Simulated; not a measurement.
**How far is this TaAl5N6 from the hull?**

Computed with DFT PBE, scalar-relativistic, plane waves, PAW. Settings: cutoff 420 eV, Γ-centred meshes spaced at most about 0.3 Å⁻¹, and about 0.25 Å⁻¹ or finer for metals (2π included), Gaussian smearing. No spin polarisation.

Energies over the elements count from the elements' standard structures at the same level (N₂ as a molecule), with no fitted energy shifts.

All energies are static (0 K, no zero-point motion). These runs have no spin–orbit coupling, which can matter for Ta.

The competitors are the elements and 11 reference phases of this chemical system (from databases or known types, among them AlN, Ta2Al, Ta2N, Ta3N, Ta3N5, Ta4N3, Ta4N5, Ta5Al3), relaxed at the same level; other known phases may be missing.

The candidate was reached from: Ta and Al ordered on nickel arsenide sites.

Space group P-3m1 (No. 164). a = 2.871 Å, b = 2.871 Å, c = 15.164 Å, α = 90.00°, β = 90.00°, γ = 120.00°
| atom | site | symmetry | x | y | z |
| --- | --- | --- | --- | --- | --- |
| Ta | 1b | -3m. | 0.0000 | 0.0000 | 0.5000 |
| Al | 2c | 3m. | 0.0000 | 0.0000 | 0.8389 |
| Al | 1a | -3m. | 0.0000 | 0.0000 | 0.0000 |
| Al | 2c | 3m. | 0.0000 | 0.0000 | 0.3223 |
| N | 2d | 3m. | 0.3333 | 0.6667 | 0.9195 |
| N | 2d | 3m. | 0.3333 | 0.6667 | 0.2415 |
| N | 2d | 3m. | 0.3333 | 0.6667 | 0.6006 |

Q: Into what would it decompose?

A: Its formation energy is -0.995 eV/atom. The lowest competing mixture at this composition is this:

```json
{"phase": "AlN", "space group": "P6_3mc (No. 186)", "source": "COD", "share of atoms": "0.8333", "ΔE_f (eV/atom)": "-1.368"}
{"phase": "TaN", "space group": "P-62m (No. 189)", "source": "Materials Project", "share of atoms": "0.1667", "ΔE_f (eV/atom)": "-1.164"}
```

The mixture lies at -1.334 eV/atom, and the candidate lies 0.34 eV/atom above it. The candidate matches no cell in the subsets of the Crystallography Open Database and the Materials Project at hand. The margin is far too high for a likely synthesis.
